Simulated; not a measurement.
## Computed properties of ZnSnN$_{2}$

ZnSnN2:
```xyz
16
Lattice="5.8337 0.0000 0.0000 0.0000 6.7133 0.0000 0.0000 0.0000 5.4662" Properties=species:S:1:pos:R:3 pbc="T T T"
Zn     3.4007     5.8737     5.4609
Zn     2.4330     0.8396     2.7278
Zn     5.3498     2.5171     2.7278
Zn     0.4839     4.1962     5.4609
Sn     3.4325     2.5184     5.4625
Sn     2.4012     4.1949     2.7294
Sn     5.3180     5.8750     2.7294
Sn     0.5157     0.8383     5.4625
N      3.4033     2.5049     2.0740
N      2.4304     4.2084     4.8071
N      5.3472     5.8616     4.8071
N      0.4864     0.8517     2.0740
N      3.3769     5.8873     2.0346
N      2.4568     0.8260     4.7677
N      5.3736     2.5306     4.7677
N      0.4601     4.1827     2.0346
```

Space group Pna2_1 (No. 33); conventional cell a = 5.8337 Å, b = 6.7133 Å, c = 5.4662 Å, α = β = γ = 90.00°.

Method: DFT-PBEsol with PAW potentials. Geometry: relaxed at this level of theory. Other levels are named where they apply.

**Cell and energy**

```
Property                                                       Result
-----------------------------------------------------  --------------
Volume per atom                                              13.38 Å³
Density                                                    6.58 g/cm³
Formation energy from the elements (no fitted shifts)  -0.045 eV/atom
```

**Electronic structure**

```
Item                                                                                 Result
------------------------------------------------  -----------------------------------------
Band gap                                                                   0.15 eV (direct)
Valence-band maximum                                                                   at Γ
Conduction-band minimum                                                                at Γ
Electron effective mass                           0.024, 0.028, 0.030 mₑ (principal values)
Electron effective mass with spin–orbit coupling  0.024, 0.029, 0.030 mₑ (principal values)
Hole effective mass                                   0.025, 2.1, 2.2 mₑ (principal values)
Hole effective mass with spin–orbit coupling         0.026, 0.60, 1.5 mₑ (principal values)
HSE06 gap on the PBEsol cell                                                        1.33 eV
Gap with spin–orbit coupling                                                        0.15 eV
```

**Mechanics**

```
Item                                                                                                                                           Value
--------------------------------------------  ------------------------------------------------------------------------------------------------------
Bulk modulus (Birch–Murnaghan fit)                                                                                                           147 GPa
Pressure derivative B′                                                                                                                           4.6
Elastic constants (relaxed ions, GPa)         C11 = 250, C22 = 239, C33 = 269, C12 = 110, C13 = 88.6, C23 = 86.6, C44 = 58.6, C55 = 56.1, C66 = 66.5
Mechanical stability                                                                                          stable (all eigenvalues of C positive)
Hill bulk and shear moduli                                                                                                          148 and 66.8 GPa
Young's modulus                                                                                                                              174 GPa
Poisson's ratio                                                                                                                                 0.30
Debye temperature from the elastic constants                                                                                                   447 K
```

**Phonons**

```
Quantity                                                             Value
--------------------------------------------------  ----------------------
Highest zone-centre frequency (without LO–TO term)                80.1 meV
Zone-centre stability                               no imaginary mode at Γ
```

The cell was relaxed with PBEsol under the symmetry of its start. The references are the lowest solids computed at this level, not always the standard phases (solids in place of the gases). Spin–orbit coupling is left out wherever it is not named.

Potentials: the later of the program's two PAW sets.
